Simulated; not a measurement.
Input file of a DFT run on PaS with the program:

```yaml
crystal:
  lattice:
    - [4.2628141195, 0.0, 0.0]
    - [-2.1314070597, 3.6917053191, 0.0]
    - [0.0, 0.0, 8.0670879232]
  atoms:
    - { symbol: Pa, position: [0.6666666667, 0.3333333333, -0.0172008756], spin: 1.77 }
    - { symbol: Pa, position: [0.3333333333, 0.6666666667, 0.4827991244], spin: 1.77 }
    - { symbol: S, position: [0.6666666667, 0.3333333333, 0.6424008756] }
    - { symbol: S, position: [0.3333333333, 0.6666666667, 0.1424008756] }
basis:
  ecutwfc: 420
  ecutrho_ratio: 4
kpoints:
  mp_grid: { grid: [8, 8, 4] }
hamiltonian:
  xc: pbe
  hubbard: { sites: [{ species: Pa, l: f, u_eff: 3.0 }] }
scf:
  occupations: { method: gaussian, width: 0.05 }
  lower_state_search: "off"
output:
  forces: true
  stress: true
  eigenvalues: true
  populations: true
magnetization:
  spin_polarized: true
relax:
  f_tol: 0.01
  max_steps: 40
  cell: { stress_tol: 0.1, fix: [volume] }
checkpoint:
  read: start.run
```

Launched as:
```sh
dft run input.yaml --threads 2 --pin off --max-ram 3072MiB --backend cpu --events-out ev --progress --plain --runs-dir out
```

The folder start.run holds the converged state of an earlier run on the same cell; the run starts from that state's density and uses only the symmetry operations that the state has.

This is a trial structure: such lanthanide and actinide compounds mostly take the rock-salt structure.

What will the run give?

Energy lowered by 0.1 meV/atom, pressure -0.3 GPa, gap on the mesh zero (metallic), site spin moments Pa 1.59 μB (PBE+U, scalar-relativistic).

Output, machine lines left out:

```
S: projections on atomic orbitals take those of the free atom [Ne] 3s2 3p4, of charge +0.00 (hamiltonian.pseudopotentials.projection_atoms); the dataset's partial waves leave at most 1.6e-7 of an orbital's norm unspanned inside its sphere
band count auto-derived: 37 (N_el = 38.0; filled up to band 19; 25 by the electrons, moments and atoms)
Pseudopotentials: kind: paw
Pseudopotential: Pa, paw, valence charge 13, recommended cutoff 420 eV (normal), Pa.paw
Pseudopotential: S, paw, valence charge 6, recommended cutoff 420 eV (normal), S.paw
Crystal: 4 atoms, lattice volume = 126.952 Å³
Basis set: ecut = 420 eV, 2469 PW (Γ), exchange–correlation on 60×60×108 points (8 copies of the dense FFT grid, shifted against one another)
Bands: 37, of which v1, the nominal top of the filled ones, is band 19 counted from 1 (18 counted from 0)
Symmetry: 12 space group operations
Space group: P63mc (ITA 186), of the structure as read, at distance tolerance 5.0e-5 Å
Magnetic group: BNS 186.203 (UNI 1433), of the structure as read, at distance tolerance 5.0e-5 Å
k-points: 30 of 256 (time reversal used)
Initial density: read from a saved state, or passed on in memory by an earlier SCF of this step, an earlier step, the calling program or the single point that the run made first
Starting moments: Σ|m| = 3.54 μB on 2 of 4 sites; this step starts from the density that it was given
Initial wavefunctions: pseudopotential atomic-orbital guess
Functional: x = pbe(κ = 0.804, μ = 0.21951), c = pbe(β = 0.06672)
iter 1 solved again at ethr=3.25e-6 eV; its pass at ethr=3.10e-3 eV (dr2=1.23e-3 eV) is discarded
```

SCF trace (energy estimate counted from the last row; the run made several SCF loops, for ionic steps, more bands or searches for a lower state, numbered loop.iteration):
```
iteration  ΔE (eV)  density residual (eV)  M (μB)
      1.1  8.7e-04                1.51e-3   5.447
      1.2  6.9e-04                7.91e-4   5.443
      1.3  4.2e-04                3.07e-5   5.434
      1.4  4.1e-04                9.35e-6   5.433
      1.5  4.1e-04                3.98e-7   5.433
      1.6  4.0e-04                7.57e-8   5.433
      2.1  3.1e-04                4.49e-4   5.434
      2.2  2.3e-04                2.25e-4   5.434
      2.3  1.4e-04                2.24e-6   5.434
      2.4  1.3e-04                4.29e-7   5.434
      2.5  1.3e-04                5.35e-8   5.434
      2.6  1.3e-04                1.36e-8   5.434
      3.1  1.6e-05                3.90e-5   5.435
        …        …                      …       …
      4.4    0.000                3.40e-9   5.435
      4.5    0.000               2.68e-10   5.435
      4.6    0.000               1.66e-10   5.435
      4.7    0.000               9.06e-12   5.435
```

```
SCF converged after 7 iterations
Magnetization: 5.4347 μB (21.7173 up, 16.2827 down)
Absolute magnetization: 5.5239 μB (∫|ρ↑−ρ↓|, with the PAW one-centre terms)
Per-site moments (μB) at R_I (Å): [(1.59415, 1.13234), (1.59415, 1.13234), (0.01723, 1.13234), (0.01723, 1.13234)]
Free energy (F): -29100.132389 eV
E sigma→0 (E₀):  -29100.130743 eV
Entropy (-TS):   -0.003292 eV (-0.823 meV/atom)
Fermi energy:    10.103847 eV
--- Forces (eV/Å), atoms counted from 1 ---
  atom   1  Pa     0.00000000     0.00000000     0.00428812
  atom   2  Pa     0.00000000     0.00000000     0.00428812
  atom   3  S      0.00000000     0.00000000    -0.00428784
  atom   4  S      0.00000000     0.00000000    -0.00428784
--- Stress (GPa, compression-positive) ---
       -0.300008       0.000000       0.000000
        0.000000      -0.300008       0.000000
        0.000000       0.000000      -0.252931
  P = ⅓ Tr σ = -0.2843 GPa (-2.843 kbar)
--- Relaxed structure (3 steps of the walk, 3 accepted, 1 SCFs on fresh bases) ---
  F+E_penalty+E_count = -29100.13238876 eV   max|allowed force component| = 4.288e-3 eV/Å   (the final SCF, on the basis selected at the relaxed cell)
  cell:  # Å, volume = 126.9522 Å³
    - [4.25469, 0.00000, 0.00000]
    - [-2.12735, 3.68467, 0.00000]
    - [0.00000, 0.00000, 8.09791]
  atoms:
    - { symbol: Pa, position: [0.66667, 0.33333, -0.01791] }
    - { symbol: Pa, position: [0.33333, 0.66667, 0.48209] }
    - { symbol: S, position: [0.66667, 0.33333, 0.64311] }
    - { symbol: S, position: [0.33333, 0.66667, 0.14311] }
--- Löwdin populations: 4 sites ---
  site symbol       q [e]    m [muB]
     0     Pa     12.8672     2.7049
     1     Pa     12.8672     2.7049
     2      S      6.0362    -0.0466
     3      S      6.0362    -0.0466
```

It ran for 45 s on 2 threads of Intel(R) Xeon(R) Platinum 8259CL CPU @ 2.50GHz (Skylake/Cascade Lake), with other jobs on the host, peak memory 0.66 GiB.

Open d and f shells can converge to several self-consistent states; this is the one that the run reached. No spin–orbit coupling, a notable omission for heavy elements. Site moments are of spin, integrated over atomic spheres. A U this large suits insulating oxides and halides; in metallic or weakly ionic compounds it tends to overlocalise the f shell and to swell the cell, often by several per cent. Moments, order and f weight that it makes in a metal aren't predictions. Only parallel moments were tried, so the real magnetic order may be another.
